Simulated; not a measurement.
K2Sn2O3:
```
K2Sn2O3
1.0
   -4.06048     4.06048     4.06048
    4.06048    -4.06048     4.06048
    4.06048     4.06048    -4.06048
K Sn O
4 4 6
Direct
  0.02596   0.50000   0.00000
  0.00000   0.02596   0.50000
  0.47404   0.47404   0.47404
  0.50000   0.00000   0.02596
  0.99803   0.99803   0.99803
  0.50000   0.00000   0.50197
  0.50197   0.50000   0.00000
  0.00000   0.50197   0.50000
  0.97409   0.25000   0.22409
  0.52591   0.75000   0.27591
  0.22409   0.97409   0.25000
  0.27591   0.52591   0.75000
  0.25000   0.22409   0.97409
  0.75000   0.27591   0.52591
```

Relaxed with LDA. Special points in fractions of this cell's reciprocal vectors: Γ (0.000, 0.000, 0.000); H (0.500, -0.500, 0.500); N (0.000, 0.000, 0.500); P (0.250, 0.250, 0.250).

**Question.** List the band energies nearest the valence-band maximum at these points for DFT-LDA with PAW potentials.

**Answer.** In eV from the valence-band maximum; about four levels below and three above (degenerate sets whole), none deeper than 8.9 eV; points with the same levels are listed once.

| k | below | above |
|---|---|---|
| Γ | -2.76 -2.76 -2.76 -1.35 -1.35 -1.35 | 1.13 1.13 2.15 2.15 2.15 |
| H | -2.39 -2.39 -2.39 0.00 | 0.95 0.95 0.95 |
| N | -2.59 -2.22 -1.82 -1.71 | 1.23 1.72 2.68 |
| P | -2.54 -2.54 -2.17 -2.17 | 2.36 2.36 2.75 2.75 |

Space group I2_13. The workflow started from a Materials Project entry (that database holds measured and hypothetical structures alike); the Crystallography Open Database copy checked does not list it. COD files the formula under space group No. 166, so this cell is another polymorph or a model. Its standing as an ambient phase is unchecked. Symmetry was held in the LDA relaxation; whether a distortion lowers the energy is not shown. Scalar-relativistic: spin–orbit coupling is off unless named, which matters more the heavier the elements.

Potentials: the later of the program's two PAW sets.
